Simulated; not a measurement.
Pb2Au (space group I4/mcm)

```
Pb2Au
1.0
   -3.66218     3.66218     2.83730
    3.66218    -3.66218     2.83730
    3.66218     3.66218    -2.83730
Pb Au
4 2
Direct
  0.65957   0.15957   0.81913
  0.34043   0.84043   0.18087
  0.84043   0.65957   0.50000
  0.15957   0.34043   0.50000
  0.25000   0.25000   0.00000
  0.75000   0.75000   0.00000
```

The volume is varied about the relaxed value V₀ at fixed cell shape. The atoms relax within the cell's symmetry.

These are PBEsol (plane waves to 420 eV, PAW, scalar-relativistic) values and carry that method's errors. k mesh 11×11×11 (Γ-centred), Fermi-Dirac smearing 0.05 eV. E stands for the smeared free energy. Compression counts positive. With the shape held, the modulus is that of even scaling; a crystal free to change shape is softer. Pb2Au was relaxed with its symmetry unable to fall. Spin-orbit coupling is left out, though Au and Pb are heavy. The relaxation of Pb2Au began in Ibam and ended in this group. The zero of ΔE is the relaxed starting cell. The last digit holds for this mesh only.

```tsv
V (Å³/atom)	ΔE (meV/atom)
23.846	22.2
24.100	15.1
24.354	9.5
24.607	5.2
24.861	2.3
25.115	0.6
25.368	0.0
25.622	0.5
25.876	2.1
26.129	4.6
26.383	8.0
26.637	withheld
26.891	17.3
```

**Question.** Fit a third-order Birch-Murnaghan form (E₀, V₀, B₀, B₀′ free) to the given rows and predict ΔE at V = 26.637.

**Answer.** Least squares on the 12 given rows: ΔE = E₀ + (9V₀B₀/16)·y²·[2 + (B₀′ − 4)y], y = (V₀/V)^(2/3) − 1, with V₀ = 25.370 Å³/atom, B₀ = 68.44 GPa (160.2 GPa = 1 eV/Å³; the term in eV is multiplied by 1000), B₀′ = 5.12, E₀ = 0.02 meV/atom; root-mean-square residual 0.02 meV/atom. At 26.637 the fit gives 12.3 meV/atom; the calculation gives 12.2 meV/atom, so the interpolation is off by 0.1 (+0.8 %). For the pressure the fit gives -2.9 GPa against the computed -2.9 GPa.

(Under strain, the slope of the energy per volume gives the stress and its curvature an elastic modulus.)
